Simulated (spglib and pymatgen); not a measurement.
## PdS2 in Pbca

Space group Pbca (No. 61); a = 5.483 Å, b = 5.565 Å, c = 7.880 Å, α = 90.00°, β = 90.00°, γ = 90.00°

```tsv
atom	site	symmetry	x	y	z
Pd	4a	-1	0.0000	0.0000	0.0000
S	8c	1	0.1048	0.1104	0.4217
```

Task: List all atoms of the conventional cell.

Result: 12 atoms, in fractional coordinates:

| atom | x | y | z |
|---|---|---|---|
| Pd | 0.0000 | 0.0000 | 0.0000 |
| Pd | 0.0000 | 0.5000 | 0.5000 |
| Pd | 0.5000 | 0.0000 | 0.5000 |
| Pd | 0.5000 | 0.5000 | 0.0000 |
| S | 0.1048 | 0.1104 | 0.4217 |
| S | 0.1048 | 0.3896 | 0.9217 |
| S | 0.3952 | 0.6104 | 0.4217 |
| S | 0.3952 | 0.8896 | 0.9217 |
| S | 0.6048 | 0.1104 | 0.0783 |
| S | 0.6048 | 0.3896 | 0.5783 |
| S | 0.8952 | 0.6104 | 0.0783 |
| S | 0.8952 | 0.8896 | 0.5783 |

The structure is the DFT-relaxed one (GGA, GGA+U or r2SCAN) of Materials Project entry mp-13682. Analysis: spglib and pymatgen, 0.01 Å.
